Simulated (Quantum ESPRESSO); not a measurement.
Field gradients of SrI$_{2}$ from PBE PAW (JTH datasets; density from pw.x of a modified build of Quantum ESPRESSO, gradients reconstructed from it by a script). The input of pw.x:

```
&CONTROL
  calculation = 'scf'
  prefix = 'x'
  pseudo_dir = './pseudo'
  outdir = './out'
  tprnfor = .true.
/
&SYSTEM
  ibrav = 0
  nat = 6
  ntyp = 2
  ecutwfc = 40
  ecutrho = 160
  occupations = 'fixed'
  nbnd = 28
/
&ELECTRONS
  conv_thr = 1e-11
/
ATOMIC_SPECIES
Sr 87.620 Sr.GGA_PBE-JTH.UPF
I 126.904 I.GGA_PBE-JTH.UPF
CELL_PARAMETERS angstrom
    7.718570000000     0.000000000000     0.000000000000
    0.000000000000     7.718570000000     0.000000000000
    0.000000000000     0.000000000000     4.974060000000
ATOMIC_POSITIONS crystal
Sr     0.000000000000     0.000000000000     0.000000000000
Sr     0.500000000000     0.500000000000     0.500000000000
I      0.301910000000     0.301910000000     0.000000000000
I      0.698090000000     0.698090000000     0.000000000000
I      0.198090000000     0.801910000000     0.500000000000
I      0.801910000000     0.198090000000     0.500000000000
K_POINTS automatic
3 3 5 0 0 0
```
Geometry: a computed entry of the Materials Project; it was not checked against measured cells. It is SrI2 in P4₂/mnm; whether this form has been observed was not checked. Stability against distortions was not tested.

Vzz is the sum of three terms, each taken along its main axis: the smooth valence density, the ions (nucleus and frozen core) with the augmentation charges of all other spheres, and the all-electron minus smooth density in the atom's own sphere. The split hangs on the datasets.  Cores are frozen. Sr, I had no test against all-electron runs. Spin–orbit coupling is left out, a limit on I.

```tsv
site	smooth valence density	ions and other spheres	own sphere	Vzz (a.u.)
Sr (atoms 1, 2)	-0.043	0.043	___	___
I (atoms 3, 4, 5, 6)	0.106	-0.123	___	___
```

Task: Complete the blanks.

Result: 
- Sr (atoms 1, 2), own sphere: -0.112
- Sr (atoms 1, 2), Vzz (a.u.): -0.112
- I (atoms 3, 4, 5, 6), own sphere: -1.707
- I (atoms 3, 4, 5, 6), Vzz (a.u.): -1.724
